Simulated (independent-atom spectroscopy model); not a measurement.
# Pr₅Tl₃: ion backscattering

Material: Pr₅Tl₃, density 8.554 g/cm³ (from a DFT-relaxed cell). Calculated for a thin film: kinematic factor at the mean atomic weight, Rutherford cross section in the laboratory frame with L'Ecuyer screening, area = atoms × cross section. Energy loss, isotope splitting and nuclear resonances are left out, resolution is ideal, and atoms about as light as the ion give no peak.

Conditions: 1.5 MeV ⁴He ions, scattering angle 170°.

| energy (keV) | assignment | relative intensity | kinematic factor | cross section (b/sr) |
| --- | --- | --- | --- | --- |
| 1340 | Pr | 89.1 | 0.8933 | 8.00 |
| 1388 | Tl | 100.0 | 0.9252 | 15.0 |

Q: How do the shares of the listed intensity compare with the atomic fractions?

A: Tl: 52.9 % of the intensity, 37.5 % of the atoms; Pr: 47.1 % of the intensity, 62.5 % of the atoms. The Rutherford cross section grows roughly as Z².
